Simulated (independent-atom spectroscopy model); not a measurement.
Calculated thin-foil intensities (RBEB ionisation, xraylib yields and rates) for an ideal detector. Only a fixed set of main lines is modelled (Kα, Kβ; from Sc Lℓ, Lη, Lα, Lβ1-4,6,15, Lγ1-3; from Gd Mα and Mβ, which are rough), and Siegbahn partners within 80 eV are merged at their weighted mean. Lines under 0.5 % are left out. Conditions: 300 keV beam, spectrum up to 10 keV.

Question: Every element of the compound shows at least one peak. Which elements are present, and in what ratio?

| energy (keV) | relative intensity |
| --- | --- |
| 0.678 | 2.8 |
| 0.693 | 0.74 |
| 0.776 | 31.8 |
| 0.791 | 9.1 |
| 0.866 | 1.8 |
| 1.740 | 100.0 |
| 1.836 | 2.8 |
| 4.289 | 3.0 |
| 4.730 | 0.92 |
| 4.838 | 75.5 |
| 5.263 | 33.5 |
| 5.276 | 5.1 |
| 5.363 | 7.8 |
| 5.434 | 0.67 |
| 5.613 | 12.2 |
| 6.054 | 5.6 |
| 6.335 | 3.0 |
| 6.925 | 40.4 |
| 7.649 | 5.5 |

In this model the signal per atom, relative to the largest, is 1.00 for the peak at 6.925, 0.826 for the peak at 1.740, 0.935 for the peak at 4.838.

Answer: Ce₂CoSi₃. Assignments: 0.678 Co Lℓ, 0.693 Co Lη, 0.776 Co Lα1,2, 0.791 Co Lβ1, 0.866 Co Lβ3,4, 1.740 Si Kα1,2, 1.836 Si Kβ1,3, 4.289 Ce Lℓ, 4.730 Ce Lη, 4.838 Ce Lα1,2, 5.263 Ce Lβ1, 5.276 Ce Lβ4, 5.363 Ce Lβ3, 5.434 Ce Lβ6, 5.613 Ce Lβ2,15, 6.054 Ce Lγ1, 6.335 Ce Lγ2,3, 6.925 Co Kα1,2, 7.649 Co Kβ1,3. Intensity over signal per atom gives Co 40.4/1.00 ≈ 40, Si 100.0/0.826 ≈ 120, Ce 75.5/0.935 ≈ 81, in the ratio 1 : 3 : 2.
